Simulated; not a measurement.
The calculation used DFT PBEsol, scalar-relativistic, plane waves, PAW. Cutoff 420 eV, Γ-centred k meshes of 216 to 3240 points, fixed occupations in insulators, in metals Fermi–Dirac smearing of 0.15 eV (Gaussian, 0.2 eV, where magnetic), no spin polarisation. Some cells are trial structures made by swapping elements. Values of metals depend on mesh and smearing. Spin–orbit coupling is left out. Each crystal stands at its own equilibrium volume, in the symmetry named.

Q: Order these crystals by the highest optical frequency at Γ (without the LO field), lowest first.
A. TePd2S (P-6m2, 4 atoms in the cell, 18.6 Å³/atom, S next to 6 Pd)
B. PIr2 (Fm-3m, 3 atoms in the cell, 14.1 Å³/atom, P next to 8 Ir)
C. CsPbBr3 (Pm-3m, 5 atoms in the cell, 40.5 Å³/atom, Pb next to 6 Br)
D. SrAs2Ru2 (I4/mmm, 5 atoms in the cell, 19.1 Å³/atom, Sr next to 8 As and 8 Ru)
E. Ag (P6_3/mmc, 2 atoms in the cell, 16.7 Å³/atom, Ag next to 12 Ag)

A: C (99 cm⁻¹), E (176 cm⁻¹), A (194 cm⁻¹), D (278 cm⁻¹), B (329 cm⁻¹).

Run times: 5 timed runs behind this (PBEsol phonon) took 58 s to 18 min of wall time each (median 5.1 min), on 1 to 2 threads of various AMD EPYC, Arm Neoverse and Intel Xeon processors (where recorded). Some hosts were shared with other jobs. The program was a development build.
